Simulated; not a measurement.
The relaxed structure here is a generated cell of VSi2: the first start was made by placing the elements on the sites of a structure type, and the end was not matched to a known phase here, so it may be hypothetical.

A relaxed structure of VSi2. Space group P2₁/c (No. 14). All values below come from PBEsol (plane waves to 420 eV, PAW, scalar-relativistic).

```cif
data_Si8V4
_chemical_formula_sum 'V4 Si8'
_space_group_name_H-M_alt 'P 1'
_space_group_IT_number 1
_cell_length_a 6.52634
_cell_length_b 4.61870
_cell_length_c 5.98674
_cell_angle_alpha 90.000
_cell_angle_beta 110.890
_cell_angle_gamma 90.000
loop_
_space_group_symop_operation_xyz
  'x, y, z'
loop_
_atom_site_label
_atom_site_type_symbol
_atom_site_fract_x
_atom_site_fract_y
_atom_site_fract_z
_atom_site_occupancy
V1 V 0.32085 0.12543 0.75666 1
V2 V 0.32085 0.37457 0.25666 1
V3 V 0.67915 0.87457 0.24334 1
V4 V 0.67915 0.62543 0.74334 1
Si1 Si 0.28953 0.87158 0.10426 1
Si2 Si 0.28953 0.62842 0.60426 1
Si3 Si 0.93856 0.94303 0.66639 1
Si4 Si 0.93856 0.55697 0.16639 1
Si5 Si 0.71047 0.12842 0.89574 1
Si6 Si 0.71047 0.37158 0.39574 1
Si7 Si 0.06144 0.05697 0.33361 1
Si8 Si 0.06144 0.44303 0.83361 1
```

| Property | Value |
|---|---|
| Volume per atom | 14.05 Å³ |
| Band gap | zero (metallic) |
| Density of states at the Fermi level | about 0.41 states/eV/atom (0.05 eV Fermi–Dirac broadening, 8×10×9 k-mesh) |
| Shortest distances | Si–V 2.38 Å; Si–Si 2.46 Å; V–V 3.21 Å |
| k-mesh | 8×10×9 |

Band energies at high-symmetry points (eV from the Fermi level; labels of this space group; no spin-orbit coupling), from −5 eV up to 2.2 eV:

```tsv
point	energies
Γ	-3.71 -3.59 -3.33 -3.33 -3.18 -2.85 -2.42 -2.02 -1.90 -1.88 -1.81 -1.78 -1.53 -1.13 -1.01 -0.78 0.03 0.09 0.29 0.94 1.11 1.13 1.49 1.58
Z	-4.85 -4.85 -4.04 -4.04 -2.22 -2.22 -1.72 -1.72 -1.40 -1.40 -0.60 -0.60 -0.21 -0.21 -0.12 -0.12 0.89 0.89 1.07 1.07 1.22 1.22 1.62 1.62
D	-4.28 -4.28 -4.10 -4.10 -3.35 -3.35 -2.73 -2.73 -2.53 -2.53 -1.53 -1.53 -1.13 -1.13 -0.67 -0.67 -0.17 -0.17 0.79 0.79 1.05 1.05 1.49 1.49 1.52 1.52 2.11 2.11
B	-4.79 -4.79 -4.38 -4.38 -3.60 -3.60 -2.55 -2.55 -2.16 -2.16 -1.61 -1.61 -1.25 -1.25 -0.79 -0.79 -0.57 -0.57 -0.12 -0.12 0.88 0.88 1.72 1.72 2.17 2.17
A	-4.25 -4.25 -3.54 -3.54 -2.05 -2.05 -2.03 -2.03 -1.80 -1.80 -1.48 -1.48 -0.97 -0.97 -0.55 -0.55 0.90 0.90 1.04 1.04 1.53 1.53 2.00 2.00 2.07 2.07
E	-4.72 -4.72 -3.83 -3.83 -3.36 -3.36 -2.00 -2.00 -1.84 -1.84 -1.58 -1.58 -1.09 -1.09 -0.90 -0.90 -0.33 -0.33 0.84 0.84 1.06 1.06 1.55 1.55 1.70 1.70 1.75 1.75
C2	-4.24 -4.24 -3.88 -3.88 -3.32 -3.32 -2.79 -2.79 -2.28 -2.28 -1.40 -1.40 -0.97 -0.97 -0.53 -0.53 -0.08 -0.08 0.76 0.76 1.25 1.25 1.50 1.50 1.78 1.78 2.12 2.12
Y2	-4.83 -4.16 -3.97 -3.60 -3.54 -3.24 -3.18 -2.62 -2.24 -2.23 -1.87 -1.67 -1.52 -1.22 -1.12 -0.51 -0.27 0.04 0.21 0.40 0.89 1.23 1.24 1.67 1.86 1.91
```

No spin polarisation in the result.

The run could not lose the symmetry of its start: the end is stationary, and may be a saddle point rather than a minimum.

It was reached from a disturbed copy of a R-3m (No. 166) cell, against which it lies -0.16 eV/atom.
